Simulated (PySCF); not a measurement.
## C3HBrCl2 (SMILES ClC(Cl)=C=CBr): properties at several levels of theory

**Molecular properties.** Dipole moment: 1.28 D (HF/def2-TZVP, PySCF) [1]. Dipole moment: 0.96 D (PBE/def2-TZVP, PySCF) [1]. Highest occupied level: -10.32 eV (HF/def2-TZVP, PySCF) [1]. Highest occupied level: -6.56 eV (PBE/def2-TZVP, PySCF) [1]. Mean static polarisability: 84.7 bohr³ (HF/def2-TZVP, PySCF) [1]. Mean static polarisability: 91.4 bohr³ (PBE/def2-TZVP, PySCF) [1]. Orbital gap: 12.50 eV (HF/def2-TZVP, PySCF) [1]. Orbital gap: 4.08 eV (PBE/def2-TZVP, PySCF) [1].

[1] gas phase, geometry TPSSh-D3(BJ)/def2-SVP.

Each value carries the errors of the level beside it; levels differ from row to row.
